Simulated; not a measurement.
GdScO₃:
```
CELL_PARAMETERS angstrom
      5.74916     0.00000     0.00000
      0.00000     7.94479     0.00000
      0.00000     0.00000     5.47919
ATOMIC_POSITIONS crystal
  O  0.44975 0.25000 0.12214
  O  0.05025 0.75000 0.62214
  O  0.94975 0.25000 0.37786
  O  0.55025 0.75000 0.87786
  Sc 0.00000 0.00000 0.50000
  Sc 0.50000 0.00000 0.00000
  Sc 0.50000 0.50000 0.00000
  Sc 0.00000 0.50000 0.50000
  O  0.19549 0.56388 0.19310
  O  0.30451 0.43612 0.69310
  O  0.69549 0.93612 0.30690
  O  0.80451 0.06388 0.80690
  O  0.80451 0.43612 0.80690
  O  0.69549 0.56388 0.30690
  O  0.30451 0.06388 0.69310
  O  0.19549 0.93612 0.19310
  Gd 0.43940 0.75000 0.48191
  Gd 0.06060 0.25000 0.98191
  Gd 0.93940 0.75000 0.01809
  Gd 0.56060 0.25000 0.51809
```
The run is spin-polarised; directions of the spins, atom by atom: 0 0 0 0 0 0 0 0 0 0 0 0 0 0 0 0 ↑ ↑ ↑ ↑.

This is the r²SCAN-relaxed structure.

Problem. All from DFT-r²SCAN with PAW potentials, unless another level is named. Estimate the electron effective mass.

Solution. 1.5, 2.3, 3.2 mₑ (principal values).

Problem. What about the band gap?

Solution. 4.43 eV (direct).

Problem. Predict the formation energy from the elements (no fitted shifts).

Solution. -365 kJ/mol of atoms.

Problem. Predict the valence-band maximum.

Solution. at Γ.

Space group Pnma. The cell was relaxed with r²SCAN under the symmetry of its start. Magnetic state: ferromagnetic, chosen from 3 collinear starts compared on coarse meshes (ties went to the first, and starts can fall back to one state), not a proven ground state. Caveat: open 4f shells can settle in a state that is not the lowest. Other orbital occupations within this spin state were not tried. No Hubbard U is applied. The references are the lowest solids computed at this level, not always the standard phases (solids in place of the gases). Spin–orbit coupling is left out wherever it is not named.

Potentials: the later of the program's two PAW sets.
